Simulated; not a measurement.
**Question.** Cs2PtC2 in space group P-3m1 (No. 164; C on 2c, Cs on 2d, Pt on 1a) is relaxed with PBE in a plane-wave PAW code. What lattice parameters of the conventional cell result?

**Answer.** a = 5.758 Å, c = 5.239 Å.

**Question.** Give the free coordinates with the occupied sites.

**Answer.** In one choice of origin and axes:

```csv
atom,site,symmetry,x,y,z
C,2c,3m.,0.0000,0.0000,0.3782
Cs,2d,3m.,0.3333,0.6667,0.2716
Pt,1a,-3m.,0.0000,0.0000,0.0000
```

**Question.** Is it a metal or does it have a gap at this level?

**Answer.** A gap of 1.22 eV, indirect.

The workflow started from an entry of the Crystallography Open Database (COD). Its standing as an ambient phase is unchecked. The PBE relaxation kept the symmetry of its start; its stability against distortions is not shown here. No spin polarisation was allowed. Spin–orbit coupling is left out wherever it is not named.

Potentials: the later of the program's two PAW sets.
